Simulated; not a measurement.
BeTe:
```yaml
crystal:
  lattice:
    - [0.00000, 2.65083, 2.65083]
    - [2.65083, 0.00000, 2.65083]
    - [2.65083, 2.65083, 0.00000]
  atoms:
    - { symbol: Be, position: [0.00000, 0.00000, 0.00000] }
    - { symbol: Te, position: [0.50000, 0.50000, 0.50000] }
```

Relaxed with PBEsol. Special points in fractions of this cell's reciprocal vectors: Γ (0.000, 0.000, 0.000); X (0.500, 0.000, 0.500); U (0.625, 0.250, 0.625); K (0.375, 0.375, 0.750); L (0.500, 0.500, 0.500); W (0.500, 0.250, 0.750).

Question: List the band energies nearest the Fermi level at these points for DFT-PBEsol with spin–orbit coupling with PAW potentials.

Answer: In eV from the Fermi level; about four levels below and three above (degenerate sets whole), none deeper than 8.9 eV; points with the same levels are listed once.

```csv
k,below,above
Γ,-0.09 -0.09 -0.09 -0.09,3.26 3.26 6.01 6.01
X,-3.04 -3.04 -1.00 -1.00,2.80 2.80 8.72 8.72
U,-5.25 -5.25 -2.56 -2.56,0.45 0.45 5.66 5.66
L,-0.72 -0.72 -0.04 -0.04,2.16 2.16 2.19 2.19
W,-5.07 -5.07 -4.36 -4.36,3.38 3.38 3.40 3.40
```

Space group Fm-3m (rock salt). The start of the workflow was typed in or built on a structure type; neither database checked (COD, Materials Project) lists it. COD files the formula under space group No. 216, so this cell is another polymorph or a model. Whether it is the stable phase at ambient conditions was not checked. The cell was relaxed with PBEsol under the symmetry of its start. At this level the phase is dynamically unstable (imaginary phonons).

Potentials: the earlier of the program's two PAW sets. The files were generated under PBE; for other functionals the program regenerates the frozen cores, and for LDA and PBEsol the local potential too.
